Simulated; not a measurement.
PtS:
```
PtS
1.0
    3.47541     0.00000     0.00000
    0.00000     3.47541     0.00000
    0.00000     0.00000     6.06679
Pt S
2 2
Direct
  0.50000   0.00000   0.50000
  0.00000   0.50000   0.00000
  0.00000   0.00000   0.75000
  0.00000   0.00000   0.25000
```

Relaxed with PBEsol. Special points in fractions of this cell's reciprocal vectors: Γ (0.000, 0.000, 0.000); X (0.000, 0.500, 0.000); M (0.500, 0.500, 0.000); Z (0.000, 0.000, 0.500); R (0.000, 0.500, 0.500); A (0.500, 0.500, 0.500).

**Question.** List the band energies nearest the valence-band maximum at these points for PBEsol in a plane-wave PAW code.

**Answer.** In eV from the valence-band maximum; about four levels below and three above (degenerate sets whole), none deeper than 8.9 eV; points with the same levels are listed once.

| k | below | above |
|---|---|---|
| Γ | -2.18 -1.92 -1.85 -1.41 | 3.56 3.56 3.74 |
| X | -2.14 -0.93 -0.45 -0.31 | 1.27 2.73 2.88 |
| M | -2.35 -2.35 -1.92 0.00 0.00 | 0.52 1.16 4.37 |
| Z | -2.02 -2.02 -0.30 -0.30 | 1.52 1.52 5.75 5.75 |
| R | -2.01 -1.90 -1.85 -0.53 | 2.22 3.60 3.76 |
| A | -1.10 -1.10 -0.21 -0.21 | 1.76 1.76 3.26 3.26 |

Space group P4_2/mmc. The workflow started from a Materials Project entry (that database holds measured and hypothetical structures alike); the Crystallography Open Database files this formula in space group No. 131, but the cells were not matched. Whether it is the stable phase at ambient conditions was not checked. Symmetry was held in the PBEsol relaxation; its stability against distortions is not shown here. The run is not spin-polarised. Spin–orbit coupling is left out wherever it is not named.

Potentials: the later of the program's two PAW sets.
